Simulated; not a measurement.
LiSiN in space group P6_3mc (No. 186; Li on 2b, Si on 2a, N on 2b) at seven volumes, PBEsol in a plane-wave PAW code, shape and atoms relaxed at each. One row is withheld.

```json
[
 {"V (Å³/atom)": "9.613", "P (GPa)": "?"},
 {"V (Å³/atom)": "9.929", "P (GPa)": "6.77"},
 {"V (Å³/atom)": "10.246", "P (GPa)": "3.14"},
 {"V (Å³/atom)": "10.563", "P (GPa)": "-0.01"},
 {"V (Å³/atom)": "10.880", "P (GPa)": "-2.73"},
 {"V (Å³/atom)": "11.197", "P (GPa)": "-5.08"},
 {"V (Å³/atom)": "11.514", "P (GPa)": "-7.09"}
]
```

Fit the shown pressures and predict the withheld one.

Third-order Birch–Murnaghan: P = (3/2)B₀(x^(7/2) − x^(5/2))[1 + (3/4)(B′ − 4)(x − 1)] with x = (V₀/V)^(2/3). Least squares on the six rows gives V₀ = 10.562 Å³/atom, B₀ = 97.26 GPa, B′ = 3.89. At V = 9.613, x = 1.0648 and P = 11.00 GPa. The run itself gave 11.02 GPa.

The start of the workflow was typed in or built on a structure type; neither database checked (COD, Materials Project) lists it. Its standing as an ambient phase is unchecked. The cell was relaxed with PBEsol under the symmetry of its start; its stability against distortions is not shown here.

Potentials: the earlier of the program's two PAW sets. The files were generated under PBE; for other functionals the program regenerates the frozen cores, and for LDA and PBEsol the local potential too.
